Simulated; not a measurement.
PmAs3:
```cif
data_As3Pm
_chemical_formula_sum 'Pm1 As3'
_space_group_name_H-M_alt 'P 1'
_space_group_IT_number 1
_cell_length_a 4.38422
_cell_length_b 4.38422
_cell_length_c 4.38422
_cell_angle_alpha 90.000
_cell_angle_beta 90.000
_cell_angle_gamma 90.000
loop_
_space_group_symop_operation_xyz
  'x, y, z'
loop_
_atom_site_label
_atom_site_type_symbol
_atom_site_fract_x
_atom_site_fract_y
_atom_site_fract_z
_atom_site_occupancy
Pm1 Pm 0.00000 0.00000 0.00000 1
As1 As 0.00000 0.50000 0.50000 1
As2 As 0.50000 0.00000 0.50000 1
As3 As 0.50000 0.50000 0.00000 1
```
The run started spin-polarised and ended ferromagnetic.

Relaxed with r²SCAN.

Task: Which orbitals make up the states near the Fermi level in r²SCAN (plane waves, PAW)?

Result: Within 0.5 eV of the Fermi level: As 4p 50 %, Pm 4f 36 %, Pm 5d 8 %. Projections are on Löwdin-orthogonalised atomic valence shells; empty p or d shells of many metals are not among them.

Task: Tabulate the density of states.

Result: States/eV per cell of 4 atoms, in 0.25 eV bins, energy from the Fermi level.

```csv
E (eV),total,As 4p,Pm 4f,Pm 5d
-7.85,0.00,0.00,0.00,0.00
-7.60,0.00,0.00,0.00,0.00
-7.35,0.00,0.00,0.00,0.00
-7.10,0.00,0.00,0.00,0.00
-6.85,0.00,0.00,0.00,0.00
-6.60,0.00,0.00,0.00,0.00
-6.35,0.01,0.01,0.00,0.00
-6.10,0.08,0.07,0.00,0.00
-5.85,0.15,0.14,0.00,0.00
-5.60,0.50,0.42,0.01,0.03
-5.35,1.25,1.00,0.01,0.11
-5.10,1.59,1.23,0.02,0.16
-4.85,1.63,1.27,0.02,0.16
-4.60,2.12,1.67,0.04,0.19
-4.35,2.26,1.80,0.04,0.23
-4.10,2.89,2.33,0.04,0.36
-3.85,3.26,2.56,0.06,0.48
-3.60,2.69,2.04,0.06,0.43
-3.35,2.86,2.06,0.10,0.51
-3.10,3.06,2.11,0.18,0.58
-2.85,2.42,1.60,0.25,0.41
-2.60,3.14,1.76,0.73,0.46
-2.35,13.40,1.58,11.21,0.38
-2.10,3.86,0.89,2.63,0.20
-1.85,0.93,0.46,0.29,0.12
-1.60,2.14,1.45,0.25,0.29
-1.35,3.09,2.17,0.30,0.34
-1.10,1.59,1.12,0.17,0.17
-0.85,2.91,2.05,0.29,0.30
-0.60,2.58,1.71,0.38,0.29
-0.35,1.51,0.97,0.26,0.16
-0.10,2.20,1.32,0.50,0.22
0.15,2.70,1.40,0.91,0.23
0.40,3.07,0.95,1.85,0.15
0.65,7.03,1.01,5.59,0.22
0.90,3.28,1.24,1.59,0.28
1.15,2.43,1.31,0.69,0.29
1.40,2.24,1.38,0.46,0.27
1.65,2.29,1.41,0.47,0.29
1.90,2.57,1.53,0.56,0.35
2.15,8.59,1.53,6.08,0.72
2.40,6.19,1.74,3.25,0.90
2.65,3.92,1.68,1.09,0.88
```

Space group Pm-3m (Cu3Au type). The first step of the workflow began from a Materials Project structure, measured or hypothetical; the Crystallography Open Database copy checked does not list it. Whether it is the stable phase at ambient conditions was not checked. The r²SCAN relaxation kept the symmetry of its start; whether a distortion lowers the energy is not shown. The final state is ferromagnetic, the only order run, not a proven ground state. The cell computed holds one magnetic atom, so no antiferromagnetic order was within reach. The 4f shell is in the valence, and the state reached may lie above the lowest one. Other orbital occupations within this spin state were not tried. No Hubbard U is applied. Scalar-relativistic: spin–orbit coupling is off unless named, which matters more the heavier the elements.

Potentials: the later of the program's two PAW sets.
